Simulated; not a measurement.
**CrGe$_{2}$N$_{4}$ as a free-standing sheet: computed properties**

CrGe₂N₄:
```yaml
crystal:
  lattice:
    - [2.98502, 0.00000, 0.00000]
    - [-1.49251, 2.58510, 0.00000]
    - [0.00000, 0.00000, 41.00000]
  atoms:
    - { symbol: N, position: [0.33333, 0.66667, 0.41267] }
    - { symbol: Ge, position: [0.66667, 0.33333, 0.42752] }
    - { symbol: N, position: [0.66667, 0.33333, 0.47288] }
    - { symbol: Cr, position: [0.00000, 0.00000, 0.50000] }
    - { symbol: N, position: [0.66667, 0.33333, 0.52712] }
    - { symbol: Ge, position: [0.66667, 0.33333, 0.57248] }
    - { symbol: N, position: [0.33333, 0.66667, 0.58733] }
```
The run is spin-polarised; directions of the spins, atom by atom: 0 0 0 ↑ 0 0 0.
Free-standing layer in the xy plane with vacuum along z and no interaction between images.

Method: the unnamed program at the r²SCAN+D4 level (PAW). Lattice and atoms are relaxed at this level; other levels are named.

**Structure**

```
Item                                         Value
-------------------------------------  -----------
In-plane lattice                       a = 2.985 Å
Distance between the outermost nuclei       7.16 Å
```

**Electronic structure**

```
Quantity                 Value
--------------------  --------
Electronic character  metallic
Work function          5.46 eV
```

**Magnetism**

```
Property                   Value
--------------  ----------------
Magnetic order     ferromagnetic
Net moment      0.29 μB per atom
```

Space group P-6m2 (MA2Z4 (prismatic core, outer Z over the empty site)-type). The layer was typed in or built on a layer type; whether it exists free-standing was not checked. Symmetry was held in the r²SCAN+D4 relaxation; whether a distortion lowers the energy is not shown. Magnetic state: ferromagnetic, the only order run, not a proven ground state. The cell computed holds one magnetic atom, so no antiferromagnetic order was within reach. Other orbital occupations within this spin state were not tried. No Hubbard U is applied. For itinerant 3d metals, meta-GGAs of the SCAN family and hybrids are commonly reported to give too large moments.

Potentials: the later of the program's two PAW sets.
